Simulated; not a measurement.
## BAs with Sn replacing As: gradients before and after relaxing the atoms

Start: a supercell of BAs (zinc blende type, F-43m) built from a COD entry, with all atoms left at the host's positions.

Space group F-43m (No. 216); a = 14.3310 Å.

| site | Wyckoff | site symmetry | x | y | z |
| --- | --- | --- | --- | --- | --- |
| B1 | 16e | .3m | 0.4167 | 0.0833 | 0.4167 |
| B3 | 24g | 2.mm | 0.7500 | 0.0833 | 0.7500 |
| B5 | 48h | ..m | 0.7500 | 0.9167 | 0.5833 |
| B14 | 4d | -43m | 0.7500 | 0.7500 | 0.7500 |
| B18 | 16e | .3m | 0.0833 | 0.5833 | 0.9167 |
| Sn | 4a | -43m | 0.5000 | 0.0000 | 0.5000 |
| As29 | 48h | ..m | 0.6667 | 0.0000 | 0.6667 |
| As32 | 16e | .3m | 0.8333 | 0.8333 | 0.6667 |
| As36 | 16e | .3m | 0.1667 | 0.6667 | 0.8333 |
| As42 | 24f | 2.mm | 0.0000 | 0.6667 | 0.0000 |

One atom of each set is listed; the run and its k-mesh use a cell of 54 atoms with edges of 10.13, 10.13, 10.13 Å.

Computed with an electronic-structure code: DFT, PBE, plane waves and PAW, scalar-relativistic, 420 eV cutoff, Γ-centred 2×2×2 k-points, Fermi–Dirac smearing 0.01 eV, cell charge -1.

The largest force at the start is 2.6 eV/Å. Relaxing the ions at fixed cell moves them by 0.119 Å at most (atom 10, B) and 0.034 Å rms.

```json
{"site": "B1", "moved (Å)": "0.119", "first shell before": "1 Sn at 2.07 Å, 3 As at 2.07 Å", "first shell after": "3 As at 2.03 Å, 1 Sn at 2.19 Å", "V_zz before (10²¹ V/m²)": "-1.29", "η before": "0.00"}
{"site": "B3", "moved (Å)": "0.012", "first shell before": "4 As at 2.07 Å", "first shell after": "4 As at 2.04–2.07 Å", "V_zz before (10²¹ V/m²)": "-0.14", "η before": "0.99"}
{"site": "B5", "moved (Å)": "0.007", "first shell before": "4 As at 2.07 Å", "first shell after": "4 As at 2.07–2.08 Å", "V_zz before (10²¹ V/m²)": "0.068", "η before": "0.75"}
{"site": "B18", "moved (Å)": "0.001", "first shell before": "4 As at 2.07 Å", "first shell after": "4 As at 2.07 Å", "V_zz before (10²¹ V/m²)": "-0.023", "η before": "0.00"}
{"site": "Sn", "moved (Å)": "0.000", "first shell before": "4 B at 2.07 Å", "first shell after": "4 B at 2.19 Å", "V_zz before (10²¹ V/m²)": "0.00", "η before": "–"}
{"site": "As29", "moved (Å)": "0.020", "first shell before": "4 B at 2.07 Å", "first shell after": "4 B at 2.03–2.08 Å", "V_zz before (10²¹ V/m²)": "-2.41", "η before": "0.36"}
{"site": "As32", "moved (Å)": "0.003", "first shell before": "4 B at 2.07 Å", "first shell after": "4 B at 2.07 Å", "V_zz before (10²¹ V/m²)": "0.52", "η before": "0.00"}
{"site": "As36", "moved (Å)": "0.003", "first shell before": "4 B at 2.07 Å", "first shell after": "4 B at 2.07 Å", "V_zz before (10²¹ V/m²)": "0.71", "η before": "0.00"}
{"site": "As42", "moved (Å)": "0.002", "first shell before": "4 B at 2.07 Å", "first shell after": "4 B at 2.07 Å", "V_zz before (10²¹ V/m²)": "0.30", "η before": "0.84"}
```

(1) What are V_zz and η after the relaxation?

Answers

(1) 

```
site  V_zz after  η after  change of V_zz
  B1       -1.04     0.00           +0.25
  B3       -0.26     0.86           -0.12
  B5       0.053     0.86           -0.01
 B18      -0.026     0.00            0.00
  Sn        0.00        –            0.00
As29       -3.28     0.62           -0.87
As32        0.30     0.00           -0.22
As36        0.44     0.00           -0.27
As42        0.34     0.96           +0.04
```

The largest change of V_zz is on As29, from -2.41 to -3.28. In per cent, |V_zz| changes by -19 on B, -43 to +36 on As (all sites that start above 0.5). Where |V_zz| stays above 0.1, η moves most on As29, from 0.36 to 0.62. Other sites without a gradient aren't listed.

The defect repeats with the cell of 54 atoms, so it feels its images: sites between two images don't show the values beside a lone defect, and zeros or small values of η there can come from the images' arrangement. A uniform background compensates the cell's charge. Without spin–orbit coupling (the program notes it for Sn) the gradients can shift by some per cent, and by up to a factor of two, as the program warns.
Before: The neighbours have not yet relaxed around the defect (largest force 2.6 eV/Å), so a real crystal will differ.
After: The relaxation keeps the site symmetry -43m of the start, so the impurity can't leave its site; a start off the site could end lower. With a gap of 1.0 eV on this mesh, small gradients can still move by 0.1 × 10²¹ V/m² or more as the k-mesh gets denser.

Time and hardware: of two timed runs behind this (inputs of 54 atoms), the shorter took 22 s of wall time and the longer 50 s, on 4 threads of Intel Xeon Platinum 8488C (Sapphire Rapids). Launch command: `dft run input.yaml --threads 4 --pin off --max-ram 8192MiB --backend cpu --events-out ev --progress --plain --runs-dir out`. The machines were shared, so the times are rough. The program was a development build.
